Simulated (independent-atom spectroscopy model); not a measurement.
**X-ray reflectivity of Au / Ag / SiO₂ / SiC / GaN**

Simulated: specular X-ray reflectivity by Parratt recursion with Névot-Croce roughness and Henke factors; no beam divergence or background; θ is the grazing angle of incidence, not 2θ. Photon energy 17479.3 eV; layers from the top.

| layer | density (g/cm³) | thickness (nm) | roughness of its top (nm) |
| --- | --- | --- | --- |
| Au | 17.82 | 40.5 | 0.26 |
| Ag | 10.36 | 2.3 | 0.77 |
| SiO₂ | 1.96 | 35.7 | 0.74 |
| SiC | 3.05 | 20.8 | 0.42 |
| GaN | 6.15 | substrate | 0.26 |

```tsv
θ (°)	log₁₀ R
0.06	-0.02
0.07	-0.03
0.08	-0.03
0.09	-0.04
0.1	-0.04
0.11	-0.05
0.12	-0.05
0.13	-0.06
0.14	-0.07
0.15	-0.07
0.16	-0.08
0.17	-0.09
0.18	-0.10
0.19	-0.12
0.2	-0.13
0.21	-0.15
0.22	-0.18
0.23	-0.22
0.24	-0.29
0.25	-0.41
0.26	-0.57
0.27	-0.73
0.28	-0.86
0.29	-1.01
0.3	-1.09
0.31	-1.20
0.32	-1.32
0.33	-1.35
0.34	-1.44
0.35	-1.59
0.36	-1.57
0.37	-1.64
0.38	-1.77
0.39	-1.78
0.4	-1.87
0.41	-1.86
0.42	-2.03
0.43	-1.98
0.44	-2.10
0.45	-2.10
0.46	-2.18
0.47	-2.20
0.48	-2.27
0.49	-2.34
0.5	-2.31
0.51	-2.36
0.52	-2.44
0.53	-2.53
0.54	-2.47
0.55	-2.52
0.56	-2.55
0.57	-2.77
0.58	-2.60
0.59	-2.71
0.6	-2.61
0.61	-2.93
0.62	-2.79
0.63	-2.84
0.64	-2.74
0.65	-2.98
```

The reflectivity stays below one half from 0.25° on. Away from its ends the grid shows 7 minima deeper than 0.02 in log₁₀ R, and log₁₀ R is -3.0 at 0.65°. Above the critical angle this step would barely resolve the fastest fringes.
